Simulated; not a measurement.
# MgSe, before and after

The guess for MgSe is a distorted database cell: MgSe type (Fm-3m) distorted into a subgroup (P-3m1, No. 164) (largest shift (Å) 0.37).

start.xyz

```xyz
6
Lattice="3.8690 0.0000 0.0000 -1.9345 3.3507 0.0000 0.0000 0.0000 9.4554" Properties=species:S:1:pos:R:3 pbc="T T T"
Mg    0.0000    2.2338    8.2489
Mg    0.0000    0.0000    4.7277
Mg    1.9345    1.1169    1.2065
Se    1.9345    1.1169    6.6179
Se    0.0000    2.2338    2.8375
Se    0.0000    0.0000    0.0000
```

The calculation used DFT PBE, scalar-relativistic, plane waves, PAW. Cutoff 420 eV, Gaussian smearing, Γ-centred meshes. Cell and atoms relax first on a coarse mesh and then on a converged one. In between, the cell is made exact in the group found at 0.06 Å. The steps can't lower the symmetry of their start. No spin polarisation.

end.xyz

```xyz
2
Lattice="0.0000 2.7538 2.7538 2.7538 0.0000 2.7538 2.7538 2.7538 0.0000" Properties=species:S:1:pos:R:3 pbc="T T T"
Mg    2.7538    2.7538    2.7538
Se    0.0000    0.0000    0.0000
```

The symmetry goes from P-3m1 (No. 164) to Fm-3m (No. 225), and the primitive cell from 6 to 2 atoms. The end has the rock salt type. The volume per atom grows by 2.2 %, from 20.4 to 20.9 Å³. The shortest distance goes from 2.54 Å (Mg–Se) to 2.75 Å (Mg–Se). The energy falls by about 0.22 eV/atom (the start's value is from the coarse mesh). The end is written in a standard setting, so origin, axes and order of atoms can differ from the start's.

```yaml
Volume_per_atom: 20.88 Å³
Density: 4.11 g/cm³
Formation_energy: −1.241 eV/atom
Gap_on_the_8×8×8_mesh_of_the_2-atom_cell: 1.77 eV
```

Formation energies are uncorrected and refer to the elements' standard structures at the same level. A negative formation energy is needed for stability but isn't enough: competing phases decide.

The last run used Gaussian smearing of 0.02 eV. The reference form of Se is held partly by dispersion forces, which this level lacks. A later test with randomly moved atoms came back to the same energy, though modes that don't fit the test's cell weren't probed. In all, the 3 runs took 60 s on 1 thread of Intel(R) Xeon(R) Processor @ 2.50GHz (Skylake/Cascade Lake), on a shared host.
